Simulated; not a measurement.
YbNi2P2:
```
CELL_PARAMETERS angstrom
     -1.89948     1.89948     4.64888
      1.89948    -1.89948     4.64888
      1.89948     1.89948    -4.64888
ATOMIC_POSITIONS crystal
  Yb 0.00000 0.00000 0.00000
  P  0.37823 0.37823 0.00000
  P  0.62177 0.62177 0.00000
  Ni 0.75000 0.25000 0.50000
  Ni 0.25000 0.75000 0.50000
```

Relaxed with PBEsol. Special points in fractions of this cell's reciprocal vectors: Γ (0.000, 0.000, 0.000); X (0.000, 0.000, 0.500); P (0.250, 0.250, 0.250); N (0.000, 0.500, 0.000); M (0.500, 0.500, -0.500); S (0.292, 0.708, -0.292); S0 (-0.292, 0.292, 0.292); R (-0.083, 0.083, 0.500); G (0.500, 0.500, -0.083).

Question: List the band energies nearest the Fermi level at these points for PBEsol in a plane-wave PAW code.

Answer: In eV from the Fermi level; about four levels below and three above (degenerate sets whole), none deeper than 8.9 eV; points with the same levels are listed once.

| k | below | above |
|---|---|---|
| Γ | -0.38 -0.34 -0.32 -0.32 | 0.72 0.72 3.13 |
| X | -0.41 -0.40 -0.36 -0.34 | 1.42 3.58 3.88 |
| P | -0.40 -0.40 -0.36 -0.34 | 1.07 4.36 5.10 5.10 |
| N | -0.41 -0.36 -0.34 -0.32 | 0.53 1.01 1.49 |
| M | -0.44 -0.36 -0.23 -0.23 | 0.63 1.97 2.36 2.36 |
| S | -0.36 -0.31 -0.16 -0.15 | 1.74 2.19 2.94 |
| R | -0.40 -0.40 -0.35 -0.31 | 1.46 3.78 3.83 |

Space group I4/mmm. The workflow started from an entry of the Crystallography Open Database (COD). Its standing as an ambient phase is unchecked. The cell was relaxed with PBEsol under the symmetry of its start; its stability against distortions is not shown here. The workflow began spin-polarised and lost its moments. The 4f shell is in the valence. No Hubbard U is applied. Scalar-relativistic: spin–orbit coupling is off unless named, which matters more the heavier the elements.

Potentials: the later of the program's two PAW sets.
